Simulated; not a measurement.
In plane-wave PAW PBE, GaAs in the wurtzite structure (P6_3mc) relaxes to a = 4.050 Å, c = 6.672 Å. Ga has 4 nearest neighbours from 2.48 Å (tetrahedral); As has 4 nearest neighbours from 2.48 Å (tetrahedral). Against the elements it lies at -0.34 eV/atom, with no fitted shifts.

The Kohn–Sham gap is 0.17 eV (direct). The valence maximum lies at Γ and the conduction minimum at Γ. The electron mass is 0.012, 0.012, 0.018 mₑ (principal values).

The bulk modulus is 60.0 GPa.

The workflow started from a Materials Project entry (that database holds measured and hypothetical structures alike); the Crystallography Open Database copy checked does not list it. It is not the phase usual at ambient conditions (space group No. 216). The cell was relaxed with PBE under the symmetry of its start; its stability against distortions is not shown here. The references are the lowest solids computed at this level, not always the standard phases. Scalar-relativistic: spin–orbit coupling is off unless named, which matters more the heavier the elements.

Potentials: the later of the program's two PAW sets.
